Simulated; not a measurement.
Phonons of a relaxed structure of Ba by density-functional perturbation theory (low response-accuracy setting, no LO–TO term) at Γ and zone-boundary points with q components 0 or ½ of the primitive reciprocal vectors. The numbers are results of PBE (plane waves to 420 eV, PAW, scalar-relativistic), not measurements. Γ-centred k-mesh 14×14×14, Fermi–Dirac smearing 0.05 eV. The values are rounded to 5 cm⁻¹; in metals and narrow-gap cells they move by 10 % and more with mesh and smearing.

```yaml
crystal:
  lattice:
    - [-2.51187, 2.51187, 2.51187]
    - [2.51187, -2.51187, 2.51187]
    - [2.51187, 2.51187, -2.51187]
  atoms:
    - { symbol: Ba, position: [0.00000, 0.00000, 0.00000] }
```

Space group Im-3m (No. 229), bcc (W type).

```
q            wavenumbers (cm⁻¹; i marks imaginary)
-----------  -------------------------------------
Γ                                           0 (×3)
N (½, 0, 0)                             25, 50, 75
H (½, ½, ½)                                75 (×3)
```

No instability shows at these points (nothing beyond 15i cm⁻¹, the threshold used here). Other wavevectors were not sampled, so this does not prove stability.

No spin polarisation in the result.
